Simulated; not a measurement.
SrZn2Sb2:
Space group P-3m1 (No. 164); a = b = 4.5554 Å, c = 7.7562 Å, α = β = 90.00°, γ = 120.00°

```json
[
 {"atom": "Sr", "site": "1a", "symmetry": "-3m.", "x": "0.0000", "y": "0.0000", "z": "0.0000"},
 {"atom": "Zn", "site": "2d", "symmetry": "3m.", "x": "0.6667", "y": "0.3333", "z": "0.3655"},
 {"atom": "Sb", "site": "2d", "symmetry": "3m.", "x": "0.3333", "y": "0.6667", "z": "0.2704"}
]
```

Relaxed with PBE.

Question: Decompose the optical modes at the zone centre into irreducible representations, and say which are infrared and Raman allowed.

Answer: Point group -3m: Γ_opt = 2A1g + 2A2u + 2Eg + 2Eu. Infrared: A2u, Eu. Raman: A1g, Eg.

Question: Assign frequencies (DFPT, the unnamed program at the PBE level (PAW)).

Answer: Eg 40, A1g 89, Eu 92, A2u 111, A1g 130, A2u 141, Eu 154, Eg 160 cm⁻¹.

The workflow started from a Materials Project entry (that database holds measured and hypothetical structures alike); the Crystallography Open Database files this formula in space group No. 164, but the cells were not matched. Its standing as an ambient phase is unchecked. The PBE relaxation kept the symmetry of its start; of distortions, only those at the zone centre were tested. A small band overlap can be real or an error of a semilocal functional. As this level gives no gap, phonon frequencies hold no LO–TO term and depend on the k-mesh and smearing (Fermi–Dirac, 0.1 eV here). Scalar-relativistic: spin–orbit coupling is off unless named, which matters more the heavier the elements.

Potentials: the later of the program's two PAW sets.
